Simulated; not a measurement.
## Calculated with an electronic-structure code: LaGaOs, settings compared

The input file (plane waves):

```yaml
crystal:
  lattice:
    - [4.6872058, 0.0, 0.0]
    - [-2.34360239, 4.05924344, 0.0]
    - [0.0, 0.0, 7.61516554]
  atoms:
    - { symbol: Ga, position: [0.3333, 0.6667, 0.059] }
    - { symbol: Ga, position: [0.6666, 0.3333, 0.559] }
    - { symbol: Os, position: [0.3333, 0.6667, 0.444] }
    - { symbol: Os, position: [0.6666, 0.3333, 0.944] }
    - { symbol: La, position: [0.0, 0.0, 0.247] }
    - { symbol: La, position: [0.0, 0.0, 0.747] }
  symmetry: { tolerance: 0.0003 }
kpoints:
  mp_grid: { grid: [5, 5, 3], shift: [0, 0, 0] }
magnetization:
  spin_polarized: false
scf:
  occupations: { method: fermi_dirac }
hamiltonian:
  pseudopotentials: { kind: paw }
  xc: r2scan
basis:
  ecutwfc: 500
output:
  forces: true
  stress: true
  eigenvalues: true
```

Run with:

```bash
dft run input.yaml --threads 1 --pin off --max-ram 2560MiB --backend cpu --events-out ev --progress --plain --runs-dir out
```

Origin of the cell: a known structure type with other elements, at an estimated volume, so it need not be a known compound.

The smearing width isn't typed, so it takes its default of 0.1 eV.

Output of this run (shortened):

```
Warning: the atoms were moved onto the symmetric positions of the space group found under crystal.symmetry.tolerance 3.0e-4 (fractional; no operation is sought that the atoms, as they stand i […]
Pseudopotentials: kind: paw
Pseudopotential: Ga, paw, valence charge 13, recommended cutoff 500 eV (meta_gga), Ga.paw
Pseudopotential: Os, paw, valence charge 16, recommended cutoff 500 eV (meta_gga), Os.paw
Pseudopotential: La, paw, valence charge 11, recommended cutoff 500 eV (meta_gga), La.paw
Functional definition: r2SCAN
  exchange = r2scan_x(k0 = k0, k1 = k1, a1 = a1)
  correlation = r2scan_c
Crystal: 6 atoms, lattice volume = 144.890 Å³
Basis set: ecut = 500 eV, 3693 PW (Γ), exchange–correlation on 144×144×240 points (64 copies of the dense FFT grid, shifted against one another)
Bands: 48, of which v1, the nominal top of the filled ones, is band 40 counted from 1 (39 counted from 0)
[… 12 lines left out …]
Initial density: superposition of atomic densities (neutral atoms: chi_scale 0, normalization atom), corrected by the library's trained network
Functional: x = r2scan, c = r2scan; τ floored in thin density (d = 2e-4 eV/Å³)
SCF iter   1: F=—  HF=-42905.139600 eV  Δρ=2.04e-2  dr2=1.34e0  dr2_τ=1.43e-1
SCF iter   2: F=—  HF=-42905.116231 eV  Δρ=8.73e-3  dr2=1.71e-1  dr2_τ=1.22e-1
SCF iter   3: F=—  HF=-42905.111268 eV  Δρ=3.94e-3  dr2=4.33e-2  dr2_τ=1.65e-3
SCF iter   4: F=—  HF=-42905.106480 eV  Δρ=1.87e-3  dr2=8.63e-3  dr2_τ=6.75e-4
SCF iter   5: F=—  HF=-42905.105219 eV  Δρ=7.70e-4  dr2=1.14e-3  dr2_τ=3.18e-5
SCF iter   6: F=—  HF=-42905.105165 eV  Δρ=2.87e-4  dr2=2.56e-4  dr2_τ=9.95e-6
SCF iter   7: F=—  HF=-42905.105190 eV  Δρ=1.33e-4  dr2=6.60e-5  dr2_τ=3.79e-6
SCF iter   8: F=—  HF=-42905.105095 eV  Δρ=5.10e-5  dr2=9.48e-6  dr2_τ=1.03e-7
SCF iter   9: F=—  HF=-42905.105096 eV  Δρ=1.01e-5  dr2=1.98e-7  dr2_τ=9.47e-9
SCF iter  10: F=-42905.105096 eV  HF=-42905.105096 eV  Δρ=3.03e-6  dr2=1.60e-8  dr2_τ=7.69e-10
SCF 1 converged in 10 iterations: F = -42905.105096 eV  dr2 = 1.60e-8
SCF converged after 10 iterations
Free energy (F): -42905.105096 eV
Harris-Foulkes:  -42905.105096 eV  (|F-HF|=7.51e-9)
Internal energy: -42904.957928 eV  (E = F + TS)
E sigma→0 (E₀):  -42905.031512 eV
Entropy (-TS):   -0.147168 eV (-24.528 meV/atom)
Fermi energy:    12.420325 eV
--- Per-component energies (eV) ---
  E_band       = -601.486995
  E_kinetic    = 1738.215040
  E_local      = -7454.358135  (includes V_loc(G=0)·N_el)
  E_nonlocal   = 1036.540607
  E_hartree    = 3241.285363
  E_xc         = -889.496947
  E_vxc        = -1061.470387  (∫ρ·V_xc dr)
  E_paw        = -32957.838813  (= ΣΔE_a)
  E_vpaw       = -1403.232678  (= ΣTr[D̂ρ^β])
  E_aug_tail   = -0.000394  (compensation charges beyond the density's cutoff)
  E_vtau       = 60.244897  (kinetic-family band-sum trace: ∫τ·v_τ [+ j·A + Jᵃ·Aᵃ] dr)
  E_ewald      = -7617.365509
  E_core_change = -1.939141  (= ΣΔE_core)
  E_smearing   = -0.147168  (= −TS)
  Σ components = -42905.105096   (vs F -42905.105096, Δ=0.00e0)
--- Forces (eV/Å), atoms counted from 1 ---
  atom   1  Ga     0.000000    -0.000000    -1.081280
  atom   2  Ga    -0.000000     0.000000    -1.081280
  atom   3  Os    -0.000000     0.000000     0.345251
  atom   4  Os     0.000000    -0.000000     0.345251
  atom   5  La     0.000000    -0.000000     0.735997
  atom   6  La    -0.000000    -0.000000     0.735997
  max |Σ_I F_I| component: 6.25e-5 eV/Å
--- Stress (GPa, compression-positive) ---
      -10.063562       0.000000      -0.000000
        0.000000     -10.063562       0.000000
       -0.000000       0.000000     -10.287577
  P = ⅓ Tr σ = -10.1382 GPa (-101.382 kbar)
```

The same input was run again with these changes:

1. `magnetization` { spin_polarized: false } → { spin_polarized: true } (starts: ferro); typed moments: Ga1 2, Ga2 3, Os3 2, Os4 1, La5 1, La6 1
2. `accuracy` default → medium; `scf.occupations.method` fermi_dirac → cold; `scf.occupations.width` default → 0.3
3. `scf.initial_density.chi_scale` default → 0.3
4. `accuracy` default → [1, 2]; `scf.max_iter` default → 75

```json
{"run": "base", "end": "converged", "SCF iterations": "10", "P (GPa)": "-10.14", "max force component (eV/Å)": "1.081", "gap on mesh (eV)": "none", "moment (μB)": "–", "ΔE(σ→0) (meV/atom)": "0"}
{"run": "1", "end": "converged", "SCF iterations": "28", "P (GPa)": "-10.14", "max force component (eV/Å)": "1.081", "gap on mesh (eV)": "none", "moment (μB)": "0.00", "ΔE(σ→0) (meV/atom)": "0.00"}
{"run": "2", "end": "converged", "SCF iterations": "10", "P (GPa)": "-10.24", "max force component (eV/Å)": "1.090", "gap on mesh (eV)": "–", "moment (μB)": "–", "ΔE(σ→0) (meV/atom)": "-3.67"}
{"run": "3", "end": "converged", "SCF iterations": "14", "P (GPa)": "-10.14", "max force component (eV/Å)": "1.081", "gap on mesh (eV)": "none", "moment (μB)": "–", "ΔE(σ→0) (meV/atom)": "0.00"}
{"run": "4", "end": "input refused", "SCF iterations": "0", "P (GPa)": "–", "max force component (eV/Å)": "–", "gap on mesh (eV)": "–", "moment (μB)": "–", "ΔE(σ→0) (meV/atom)": "–"}
```

Energies are compared only where functional, datasets, charge and starting cell are the same.

Not properties of the system: run 2 (too coarse or loose: `scf.occupations.width` = 0.3).

Caveats of the base run: no moments, though an odd count or open d shells may carry them; no spin-orbit coupling, though heavy elements are present; the k mesh is coarse if the cell is a metal.

Run 1: a starting moment was lost; typed moments were cut to what the open shells hold.
Run 2: wide smearing.

The base run took 15 s on 1 thread of AMD EPYC 7R13 Processor (Zen 3), on a shared host, peak memory 0.75 GiB, from the program's own first density.
